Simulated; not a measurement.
The relaxed structure here is a generated cell of TiC: the first start was made by placing the elements on the sites of a structure type, and the end was not matched to a known phase here, so it may be hypothetical. Known forms of TiC include space group No. 225.

One stationary structure of TiC. The numbers are results of r2SCAN (plane waves to 500 eV, PAW, scalar-relativistic), not measurements.

```
CELL_PARAMETERS angstrom
      3.92452    -1.55398     0.00000
      3.92452     1.55398     0.00000
     -3.82541     0.00000     6.67411
ATOMIC_POSITIONS crystal
  Ti 0.79347 0.79347 0.35857
  Ti 0.59504 0.59504 0.88810
  Ti 0.40496 0.40496 0.11190
  Ti 0.20653 0.20653 0.64143
  C  0.10543 0.10543 0.09184
  C  0.47198 0.47198 0.57869
  C  0.89457 0.89457 0.90816
  C  0.52802 0.52802 0.42131
```

### Question
Determine the symmetry and give the standard cell with its independent sites.

### Answer
Space group C2/m (No. 12); a = 7.849 Å, b = 3.108 Å, c = 7.693 Å, α = γ = 90.00°, β = 119.82°

| atom | site | symmetry | x | y | z |
|---|---|---|---|---|---|
| Ti | 4i | m | 0.2065 | 0.0000 | 0.6414 |
| Ti | 4i | m | 0.4050 | 0.0000 | 0.1119 |
| C | 4i | m | 0.1054 | 0.0000 | 0.0918 |
| C | 4i | m | 0.0280 | 0.5000 | 0.4213 |

### Question
Give the shortest distances between elements (the closest pairs, up to four, under 3.6 Å).

### Answer
C–C 1.48 Å; C–Ti 2.08 Å; Ti–Ti 2.67 Å.

* **Volume per atom**: 10.18 Å³
* **Band gap**: no gap (metallic)
* **Density of states at the Fermi level**: about 0.30 states/eV/atom (0.05 eV Fermi–Dirac broadening, 16×16×7 k-mesh)

No spin polarisation in the result.

It was reached from a disturbed copy of a Fd-3m (No. 227) cell (AFLOW prototype AB_cF16_227_a_b (B32, as in NaTl)), against which it lies -2.25 eV/atom.
